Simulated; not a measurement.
An input and the part of its output that reports the observables at the nuclei.

The cell is a COD entry, relaxed with PBE at fixed cell and then changed (volume scaled by 0.96, ions relaxed).

```yaml
crystal:
  lattice:
    - [2.1954221868, 1.2675275905, 13.7739621376]
    - [-2.1954221868, 1.2675275905, 13.7739621376]
    - [0.0, -2.535055181, 13.7739621376]
  atoms:
    - { symbol: Bi, position: [0.7141717231, 0.7141717231, 0.7141717231] }
    - { symbol: Bi, position: [0.2858282769, 0.2858282769, 0.2858282769] }
    - { symbol: Bi, position: [0.1466993084, 0.1466993084, 0.1466993084] }
    - { symbol: Bi, position: [0.8533006916, 0.8533006916, 0.8533006916] }
    - { symbol: Te, position: [0.0, 0.0, 0.0] }
    - { symbol: Te, position: [0.4218817704, 0.4218817704, 0.4218817704] }
    - { symbol: Te, position: [0.5781182296, 0.5781182296, 0.5781182296] }
kpoints:
  mp_grid: { grid: [12, 12, 12] }
scf:
  occupations: { method: fermi_dirac, width: 0.05 }
hamiltonian:
  xc: pbe
  pseudopotentials: { kind: paw }
output:
  forces: true
  stress: true
  populations: true
  efg: { quadrupole_moments_barn: { Bi: -0.516 }, contact_densities: true }
relax:
  f_tol: 0.02
  max_steps: 60
```

```sh
dft run input.yaml --threads 1 --pin off --max-ram 3072MiB --backend cpu --events-out ev --progress --plain --runs-dir out
```

The run relaxes the ions first, and the block belongs to the relaxed positions.

Of the output, the block on the nuclei alone is shown; the set-up, the SCF iterations, energies, forces and stress are cut. One atom of each set with nearly equal values is shown.

```
--- PAW observables at the nuclei: V_zz in 10²¹ V/m², potentials from the cell's mean, atoms counted from 1 ---
  atom   1  Bi V_zz =    +2.253704   η = 0.0000   by run symmetry: allowed   C_q = -28.1191 MHz
            electrostatic potential = -17830.047012 V   contact ρ = 17906587.425202 e/Å³
  atom   3  Bi V_zz =    +6.697081   η = 0.0000   by run symmetry: allowed   C_q = -83.5583 MHz
            electrostatic potential = -17830.948166 V   contact ρ = 17906357.225463 e/Å³
  atom   5  Te V_zz =    +7.735359   η = 0.0000   by run symmetry: allowed
            electrostatic potential = -8650.067663 V   contact ρ = 1468745.950754 e/Å³
  atom   6  Te V_zz =    +0.962369   η = 0.0000   by run symmetry: allowed
            electrostatic potential = -8649.895651 V   contact ρ = 1468760.104249 e/Å³
```

The relaxation (4 steps) took 7.5 min of wall time (7.3 min of CPU time) and 2.3 GiB at its peak, on 1 thread of Intel Xeon Platinum 8259CL CPU @ 2.50GHz (Skylake/Cascade Lake) (x86_64; 16 cores open to the job, memory cap 3.0 GiB, no GPU), a shared host with a load of 0.5 a core.

Spin–orbit coupling is left out, which by the program's warning shifts gradients at and beside heavy atoms such as Bi by some per cent, and by up to a factor of two. With a gap of 0.13 eV under a smearing of 0.05 eV the band edges are partly filled, so small gradients can hang on the smearing and the k-mesh.
